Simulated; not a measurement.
LiHg (CsCl type, Pm-3m), plane-wave PAW PBE, all energies at zero smearing, with the estimated change up to a 700 eV cutoff added, with one set of potentials and settings (totals compare only within such a set). Cell of 2 atoms (1 Li, 1 Hg): -14018.902 eV.

| element | reference phase | E (eV/atom) |
|---|---|---|
| Li | Fm-3m, 1 atoms in the cell | -204.6902 |
| Hg | P6_3/mmc, 2 atoms in the cell | -13813.4607 |

Formation energy per atom, worked out: (-14018.902 − 1×(-204.6902) − 1×(-13813.4607))/2 = -0.376 eV/atom (-36 kJ per mol of atoms), at 0 K, without zero-point energy or fitted corrections.

The workflow started from a Materials Project entry (that database holds measured and hypothetical structures alike); the Crystallography Open Database files this formula in space group No. 221, but the cells were not matched. Its standing as an ambient phase is unchecked. The cell was relaxed with PBE under the symmetry of its start; its stability against distortions is not shown here. The references are the lowest solids computed at this level, not always the standard phases. Spin–orbit coupling is left out wherever it is not named.

Potentials: the later of the program's two PAW sets.
